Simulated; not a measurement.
**Bi₄Te₃ at a changed volume — ²⁰⁹Bi nuclear quadrupole resonance**

Cell: an entry of the Crystallography Open Database (COD), relaxed with PBE at fixed cell and then changed (volume scaled by 1.02, ions relaxed).

```cif
data_Bi4Te3
_symmetry_space_group_name_H-M 'R-3m:H'
_symmetry_Int_Tables_number 166
_cell_length_a 4.4805
_cell_length_b 4.4805
_cell_length_c 42.1654
_cell_angle_alpha 90.000
_cell_angle_beta 90.000
_cell_angle_gamma 120.000
loop_
_atom_site_label
_atom_site_type_symbol
_atom_site_symmetry_multiplicity
_atom_site_Wyckoff_symbol
_atom_site_fract_x
_atom_site_fract_y
_atom_site_fract_z
Bi1 Bi 6 c 0.0000 0.0000 0.7140
Bi3 Bi 6 c 0.0000 0.0000 0.1469
Te5 Te 3 a 0.0000 0.0000 0.0000
Te6 Te 6 c 0.0000 0.0000 0.4212
```

One atom of each set is listed; the run and its k-mesh use a cell of 7 atoms with edges of 14.29, 14.29, 14.29 Å.

All values are calculated (DFT, PBE, plane waves and PAW, scalar-relativistic, 420 eV cutoff, Γ-centred 12×12×12 k-points, Fermi–Dirac smearing 0.05 eV), not measured.

²⁰⁹Bi: I = 9/2, Q = -516.0 mb (year-2017 value). Static lattice, zero field.

Q: At which frequencies do the ²⁰⁹Bi NQR lines lie?

A: For I = 9/2 and η = 0 the lines are |C_Q|/24 times 1, 2, 3 and 4; η shifts the lowest up most.

```tsv
site	atoms	V_zz (10²¹ V/m²)	C_Q (MHz)	η	line frequencies (MHz)
Bi1	2	0.62	-7.73	0.00	0.322, 0.644, 0.967, 1.29
Bi3	2	4.96	-61.9	0.00	2.58, 5.16, 7.74, 10.3
```

An axis of threefold or higher order runs through Bi1 and Bi3, so V_zz lies along it and η is zero.

Spin–orbit coupling is left out, which by the program's warning shifts gradients at and beside heavy atoms such as Bi by some per cent, and by up to a factor of two. Newer work puts Q(²⁰⁹Bi) near −420 mb, which would lower these couplings by about a fifth. With a gap of 0.19 eV under a smearing of 0.05 eV the band edges are partly filled, so small gradients can hang on the smearing and the k-mesh.

The relaxation (3 steps) took 5.9 min of wall time (5.8 min of CPU time) and 2.4 GiB at its peak, on 1 thread of Intel Xeon Platinum 8259CL CPU @ 2.50GHz (Skylake/Cascade Lake) (x86_64; 16 cores open to the job, memory cap 3.0 GiB, no GPU), a shared host with a load of 0.4 a core.
